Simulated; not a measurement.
Formation energies at 0 K from r²SCAN in a plane-wave PAW code, against the elements in the same set-up, with no fitted corrections:

| phase | ΔH_f (eV/atom) |
|---|---|
| AlAu, CsCl type | -0.228 |
| AlAu4, P2_13 (Al on 4a, Au on 4a, Au on 12b) | -0.214 |

Question: Is Al2Au, fluorite or antifluorite type stable against these phases and the elements? Estimate its formation energy too.

Answer: Its ΔH_f is -0.485 eV/atom. The lowest competing mixture is 0.67 AlAu + 0.33 Al (fractions of atoms) at -0.152 eV/atom, so it lies 334 meV/atom below it and is stable within this set. The full set behind this holds at least three quarters of the ordered compounds of these elements in the selection from the Crystallography Open Database that was checked; others could change the result.

Standing as an ambient phase not checked: AlAu, CsCl type; AlAu4, P2_13 (Al on 4a, Au on 4a, Au on 12b). CsCl-type AlAu is elastically unstable at this level and is not the structure that AlAu takes in reality. The margin of Al2Au rests on it, and would shrink against a lower-lying structure of AlAu. All cells were relaxed under the symmetry of their starts (and spin orders); stability against distortions was not tested throughout. Spin–orbit coupling is left out wherever it is not named.

Potentials: the later of the program's two PAW sets.

Formation energies count from the lowest solids of the elements computed at the same level, not from gases.
